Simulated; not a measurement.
Is this IrRu3 structure a true minimum?

The structure comes from a generated guess, relaxed at this level; another structure or a mixture of phases may lie lower.

Level of theory: DFT PBE, scalar-relativistic, plane waves, PAW. Settings: cutoff 420 eV, Γ-centred mesh 10×10×16 on the computed 4-atom cell, Gaussian smearing of 0.10 eV; no spin polarisation.

The cell below (4 atoms, space group Cmmm (No. 65)) is relaxed within its symmetry.

```xyz
4
Lattice="2.7036 -3.8255 0.0000 2.7036 3.8255 0.0000 0.0000 0.0000 2.7029" Properties=species:S:1:pos:R:3 pbc="T T T"
Ru    1.3518    1.9127    0.0000
Ru    2.7036    0.0000    1.3514
Ru    1.3518   -1.9127    0.0000
Ir    0.0000    0.0000    1.3514
```

For the test a repeat of it with 8 atoms (edges 2.70, 4.68, 8.97 Å) was strained at random (σ = 1.5 % a component), the atoms were moved at random (σ = 0.10 Å), and all was relaxed again on a coarse 8×6×4 mesh (in the run’s order of axes) with 0.20 eV smearing, with no symmetry imposed.

These runs have no spin–orbit coupling, which can matter for Ir.

**Question.** Is the structure stable against such a distortion?

**Answer.** It returns, within 1 meV/atom of the unmoved cell on that mesh and with the same symmetry when read at 0.1 Å. No instability shows in this cell; modes of other wave vectors, which need another repeat, aren't tested. Another cell of IrRu3 relaxed alike, in P-6m2, lies 64 meV/atom lower, so this cell isn't the stable form at this level.

Wall time of the runs, where recorded: PBE single point (8 atoms), 13 s; PBE cell relaxation (3 runs, 4 to 8 atoms), 74 s to 3.2 min each. They ran on one thread of Intel Xeon 6975P-C (Granite Rapids). Launch command: `dft run input.yaml --threads 1 --pin off --max-ram 2560MiB --backend cpu --events-out ev --progress --plain --runs-dir out`. The times give a sense of scale, and aren't a controlled comparison. The hosts were shared with other jobs. The program was a development build.
